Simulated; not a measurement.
An input:

Input:
```yaml
crystal:
  lattice:
    - [-1.8243935594, 5.5129327683, 2.6449239658]
    - [1.8243935594, -5.5129327683, 2.6449239658]
    - [1.8243935594, 5.5129327683, -2.6449239658]
  atoms:
    - { symbol: Ga, position: [0.1670094829, 0.0079363593, 0.1590731237] }
    - { symbol: Ga, position: [0.8488632356, 0.0079363593, 0.8409268763] }
    - { symbol: S, position: [0.8984273827, 0.2365683379, 0.6618590449] }
    - { symbol: S, position: [0.574709293, 0.2365683379, 0.3381409551] }
    - { symbol: S, position: [0.2609906058, 0.2609906058, 0.0] }
kpoints:
  mp_grid: { grid: [9, 9, 9] }
basis: { xc_grid: 2 }
hamiltonian:
  xc: pbesol
  pseudopotentials: { kind: paw }
scf:
  occupations: { method: gaussian, width: 0.01 }
relax:
  f_tol: 0.002
  max_steps: 60
  cell: { stress_tol: 0.008 }
output: { eigenvalues: true }
```

Task: How many symmetry operations and irreducible k-points will the run report?

Result: 4 operations, 125 of 729 k-points.

Task: With a cutoff of 420 eV, how many plane waves at Γ?

Result: 2097.

It took very roughly 3 core-minutes on shared server cores.

Space group Imm2. The workflow started from a Materials Project entry (that database holds measured and hypothetical structures alike); the Crystallography Open Database copy checked does not list it. COD files the formula under space group No. 9. Whether it is the stable phase at ambient conditions was not checked. The PBEsol relaxation kept the symmetry of its start; its stability against distortions is not shown here.

Potentials: the later of the program's two PAW sets.

The program is a plane-wave DFT code.
